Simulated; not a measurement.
## Which starts lead to the lowest ZnCdSe4S2 cell?

All numbers below come from DFT PBE, scalar-relativistic, plane waves, PAW. Each cell gets a short relaxation within its symmetry: 420 eV, a coarse mesh through Γ, smearing of 0.2 eV, at most 16 steps to 0.08 eV/Å and 0.8 GPa. No spin polarisation. Energies are free energies per atom, good to about 0.1 eV/atom between metallic cells, end volumes are rough, and groups of ends are read at 0.1 Å.

The candidates are structure types from databases with the species swapped, cells proposed by chemical analogy and random cells on Wyckoff sites, with guessed sizes.

```tsv
#	made from	sites	V start (Å³/atom)
1	proposed by analogy (P-4m2)	Zn 1a; Cd 1b; Se 2g, 2f; S 2e	23.8
2	random sites (P3m1)	Zn 1a; Cd 1b; Se 3d, 1c; S 1c, 1a	30.4
3	random sites (F-43m)	Zn 4a; Cd 4c; Se 16e; S 4d, 4b	27.5
4	LuBi2BrO4 cell (P4/mmm)	Zn 1a; Cd 1b; Se 4i; S 2h	21.4
5	proposed by analogy (P-4)	Zn 1a; Cd 1c; Se 4h; S 2g	23.7
6	proposed by analogy (P3m1)	Zn 1b; Cd 1a; Se 1c, 1a, 1b, 1c; S 1b, 1a	23.7
7	Ba2ScCuO4 cell (P4/mmm)	Zn 1b; Cd 1a; Se 2f, 2g; S 2h	24.8
8	random sites (P4mm)	Zn 1a; Cd 1b; Se 2c, 2c; S 2c	28.3
9	AlCr4GaC2 cell (P-6m2)	Zn 1b; Cd 1c; Se 2h, 2g; S 2i	20.8
10	LuBi2BrO4 cell (P4/mmm)	Zn 1b; Cd 1a; Se 4i; S 2h	21.4
11	random sites (Cmmm)	Zn 2d; Cd 2c; Se 4j, 4i; S 2b, 2a	29.6
12	random sites (R-3m)	Zn 3a; Cd 3b; Se 6c, 6c; S 6c	25.1
13	random sites (P6/mmm)	Zn 1a; Cd 1b; Se 4h; S 2c	29.4
14	random sites (P4mm)	Zn 1b; Cd 1a; Se 4f; S 2c	30.6
15	random sites (R3m)	Zn 3a; Cd 3a; Se 9b, 3a; S 3a, 3a	24.3
16	proposed by analogy (P-4m2)	Zn 1a; Cd 1b; Se 2e, 2f; S 2g	23.8
17	proposed by analogy (Pm)	Zn 1a; Cd 1b; Se 1a, 1a, 1b, 1b; S 1a, 1b	23.8
18	random sites (I4/mmm)	Zn 2a; Cd 2b; Se 8f; S 4c	29.1
19	random sites (P4/mmm)	Zn 1d; Cd 1a; Se 4o; S 2f	30.5
20	random sites (P6/mmm)	Zn 1b; Cd 1a; Se 2c, 2e; S 2d	26.6
21	random sites (F-43m)	Zn 4b; Cd 4c; Se 16e; S 4a, 4d	23.8
```

Question: What does the screen give?

Answer: The lowest end has space group P-4m2 (No. 115) and 28.8 Å³/atom; only candidate 16 reaches it. The lowest start before relaxing, candidate 16, is that one. 4 other ends lie within 0.1 eV/atom of it, so the top isn't resolved yet.

| # | E start (eV/atom) | E end (eV/atom) | end group | V end (Å³/atom) | finished | same end as |
| --- | --- | --- | --- | --- | --- | --- |
| 16 | 0.11 | 0.00 | P-4m2 | 28.8 | yes | - |
| 1 | 0.20 | 0.00 | P-4m2 | 30.6 | yes | - |
| 17 | 0.39 | 0.00 | Pm | 23.2 | yes | - |
| 5 | 0.34 | 0.01 | P-4 | 28.6 | yes | - |
| 6 | 0.16 | 0.04 | P3m1 | 23.7 | yes | - |
| 11 | 4.27 | 0.14 | Cmmm | 27.2 | yes | - |
| 18 | 1.05 | 0.14 | I4/mmm | 25.7 | stopped early | - |
| 8 | 4.97 | 0.19 | P4mm | 23.6 | stopped early | - |
| 10 | 1.24 | 0.24 | P4/mmm | 21.7 | stopped early | - |
| 9 | 0.67 | 0.27 | P-6m2 | 20.7 | yes | - |
| 12 | 1.34 | 0.32 | R-3m | 22.0 | stopped early | - |
| 4 | 0.90 | 0.45 | P4/mmm | 26.9 | yes | - |
| 14 | 1.11 | 0.47 | P4mm | 27.7 | stopped early | - |
| 15 | 5.45 | 0.48 | R3m | 31.7 | yes | - |
| 7 | 1.19 | 0.49 | P4/mmm | 35.5 | yes | - |
| 19 | 0.71 | 0.50 | P4/mmm | 31.8 | yes | - |
| 2 | 1.25 | 0.57 | P3m1 | 34.7 | yes | - |
| 13 | 1.05 | 0.65 | P6/mmm | 32.8 | yes | - |
| 20 | 0.72 | 0.69 | P6/mmm | 26.4 | yes | - |
| 3 | 2.15 | 0.73 | F-43m | 40.9 | yes | - |
| 21 | 2.27 | 0.74 | F-43m | 39.6 | yes | 3 |

Energies count from the lowest end; groups are read at 0.1 Å. Cells stopped early, at the step cap or the time limit, are upper bounds. Ends are matched loosely, so a merged end can be a slightly distorted copy, and ends listed apart can be strained forms of one structure.

Weakly bound directions are ill-defined at this level, which has no dispersion term (P-4m2 at 28.8 Å³/atom, P-4m2 at 30.6 Å³/atom, P-4), and this can change margins and order among such cells. The runs shown took about 92 CPU minutes on Arm Neoverse N1, a shared host. Some structure types and database cells were kept out of the candidates from the start, so a known form may be missing.
